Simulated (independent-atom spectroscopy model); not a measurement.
# PaCl₄: ion backscattering

Material: PaCl₄, density 4.718 g/cm³ (from a cell in the Crystallography Open Database). Simulated ion backscattering from a thin film (Rutherford cross sections with L'Ecuyer screening, mean atomic weights, no energy loss or resonances); ideal resolution, and atoms about as light as the ion give no peak.

Conditions: 0.3 MeV ¹H ions, scattering angle 120°.

| energy (keV) | assignment | relative intensity | kinematic factor | cross section (b/sr) |
| --- | --- | --- | --- | --- |
| 275.5 | Cl | 14.8 | 0.9183 | 7.34 |
| 296.1 | Pa | 100.0 | 0.9870 | 198 |

Task: How do the shares of the listed intensity compare with the atomic fractions?

Result: Pa: 87.1 % of the intensity, 20.0 % of the atoms; Cl: 12.9 % of the intensity, 80.0 % of the atoms. The Rutherford cross section grows roughly as Z².
